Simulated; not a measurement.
Input and command of a calculation (plane waves; scalar-relativistic PAW potentials unless the input names others):

```yaml
crystal:
  lattice:
    - [3.3e-05, 6.152577, -5.038956]
    - [-6.174602, 0.001392, 5.040677]
    - [6.174594, 0.001452, 5.040667]
  atoms:
    - { symbol: Ta, position: [0.167748393, 0.1671934825, 0.5108798008] }
    - { symbol: Ta, position: [0.658777451, 0.9118726631, 0.7483979969] }
    - { symbol: Ta, position: [0.1622221988, 0.6615036921, 0.0009233343] }
    - { symbol: Ta, position: [0.6553044875, 0.4073222661, 0.2376581305] }
    - { symbol: Ta, position: [0.3400903628, 0.5013677607, 0.3378533057] }
    - { symbol: Ta, position: [0.8366686459, 0.248844044, 0.5882392969] }
    - { symbol: Ta, position: [0.3436007182, 0.0121192359, 0.8424373661] }
    - { symbol: Ta, position: [0.8311789085, 0.7389387499, 0.0825805342] }
    - { symbol: Ta, position: [0.3402153651, 0.0888615439, 0.2520741999] }
    - { symbol: Ta, position: [0.8361573455, 0.8376319655, 0.4978272942] }
    - { symbol: Ta, position: [0.3435596433, 0.5819827445, 0.7512763093] }
    - { symbol: Ta, position: [0.8316579355, 0.3419755671, 0.9989337121] }
    - { symbol: Ta, position: [0.1626763099, 0.7518823569, 0.4121173949] }
    - { symbol: Ta, position: [0.6552496291, 0.498437592, 0.6677341246] }
    - { symbol: Ta, position: [0.1671325563, 0.2507638637, 0.9077696203] }
    - { symbol: Ta, position: [0.6586130776, 0.9976355528, 0.160883686] }
    - { symbol: Si, position: [0.4994275659, 0.874875363, 0.3749017162] }
    - { symbol: Si, position: [0.9994339202, 0.6249899047, 0.6247699353] }
    - { symbol: Si, position: [0.9994272982, 0.1246054527, 0.125203013] }
    - { symbol: Si, position: [0.4996951989, 0.1306067418, 0.6302757051] }
    - { symbol: Si, position: [0.999183564, 0.8748921129, 0.8746276977] }
    - { symbol: Si, position: [0.4991585396, 0.6193871869, 0.1190581067] }
    - { symbol: Si, position: [0.9996717368, 0.3750678214, 0.3748078107] }
basis:
  ecutwfc: 420
kpoints:
  mp_grid: { grid: [6, 5, 5] }
hamiltonian:
  xc: pbe
  pseudopotentials: { kind: nc }
scf:
  occupations: { method: gaussian, width: 0.1 }
  max_iter: 75
output:
  forces: true
  eigenvalues: true
  stress: true
magnetization:
  spin_polarized: true
  spin_orbit: true
```

```bash
dft run input.yaml --threads 4 --pin off --max-ram 9216MiB --backend cpu --events-out ev --progress --plain --runs-dir out
```

Problem. Will this input run?

Solution. The program refuses it, because of spin-orbit coupling on scalar files and without noncollinear: true (magnetization: not typed → {"spin_polarized": true, "spin_orbit": true}; hamiltonian.pseudopotentials: not typed → {"kind": "nc"}). Without those keys it is accepted.

Abridged log:
```
Error: 2 input errors — fix all and re-run
  1. inconsistent input (magnetization.spin_orbit, magnetization.noncollinear): true requires noncollinear: true — spin–orbit coupling acts on 2-spinor wavefunctions; set both flags
  2. inconsistent input (magnetization.spin_orbit, hamiltonian.pseudopotentials.kind): true requires a fully-relativistic hamiltonian.pseudopotentials.kind (nc_fr or paw_fr), or kind: all_electron without datasets and paw, which then solves Dirac's equation on LAPW. paw_fr resolves this project's PAW files (source: dft) by j as it reads them
```